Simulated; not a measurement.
VI₂ (CdI2 type, P-3m1) under volume change, plane-wave PAW r²SCAN+D4, shape and atoms relaxed at each volume.

| V (Å³/atom) | E − E(relaxed) (meV/atom) | P (GPa) | gap on the k-mesh (eV) |
|---|---|---|---|
| 29.945 | 18.3 | 2.32 | 1.90 |
| 30.932 | 7.3 | 1.32 | 1.94 |
| 31.919 | 1.6 | 0.56 | 1.96 |
| 32.906 | 0.0 | 0.00 | 1.99 |
| 33.894 | 1.3 | -0.42 | 2.02 |
| 34.881 | 4.3 | -0.61 | 2.04 |
| 35.868 | 8.5 | -0.75 | 2.06 |

### Question
What does a third-order Birch–Murnaghan fit give for V₀, B₀ and B′?

### Answer
V₀ = 32.91 Å³/atom, B₀ = 15.1 GPa, B′ = 11.3.

### Question
How does the gap respond to pressure near equilibrium?

### Answer
dE_g/d ln V ≈ 0.9 eV, so dE_g/dP = −(dE_g/d ln V)/B₀ ≈ -58 meV/GPa (for the gap sampled on this mesh).

The workflow started from a Materials Project entry (that database holds measured and hypothetical structures alike); the Crystallography Open Database copy checked does not list it. Whether it is the stable phase at ambient conditions was not checked. Symmetry was held in the r²SCAN+D4 relaxation; its stability against distortions is not shown here. Spin order of the final state: ferromagnetic, chosen from 5 collinear starts compared on coarse meshes (ties went to the first, and starts can fall back to one state), not a proven ground state. Other orbital occupations within this spin state were not tried. No Hubbard U is applied. Spin–orbit coupling is left out wherever it is not named.

Potentials: the later of the program's two PAW sets.
